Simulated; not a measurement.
SnAs2: balancing the decomposition

Computed with an electronic-structure code, DFT PBE, scalar-relativistic, plane waves, PAW. Settings: cutoff 420 eV, Γ-centred meshes spaced at most about 0.3 Å⁻¹, and about 0.25 Å⁻¹ or finer for metals (2π included), Gaussian smearing. No spin polarisation.

The zero of energy is the elements' standard structures at the same level; no fitted shifts are applied. The references include grey tin.

All energies are static (0 K, no zero-point motion). In Sn4As3 R-3m an odd number of electrons in the primitive cell allows no gap without spin; a larger cell or a magnetic state could open one. The reference form of As is held partly by dispersion forces, which this level lacks.

A trial structure of SnAs2 (reached from: Mg2Ge type (Fm-3m); relaxed: space group Fm-3m (No. 225), a = 6.746 Å) has a formation energy of 0.406 eV/atom. At its composition the lowest mixture among the elements and 4 reference phases computed alike (others may be missing) consists of these:

| phase | source | ΔE_f (eV/atom) |
| --- | --- | --- |
| As (solid) | element | -0.001 |
| Sn4As3 (R-3m) | COD | -0.074 |

The lowest database cell of As (-0.001) lies slightly below the reference, hence the non-zero entry.

Question: Write the balanced decomposition and find its energy per atom, per formula unit and per mole of formula units.

Answer: Balancing Sn and As gives 4 SnAs2 → 5 As + Sn4As3. The left side holds 12 atoms, and the products take 5/12 (As) and 7/12 (Sn4As3) of them. The mixture therefore lies at 5/12 × (-0.001) + 7/12 × (-0.074) = -0.044 eV/atom. The reaction energy is -0.044 − (0.406) = -0.450 eV/atom. Times 3 atoms that is -1.350 eV per SnAs2, and times 96.485 it is -130 kJ per mole of SnAs2. Decomposition is downhill, so the trial structure is unstable against this mixture.
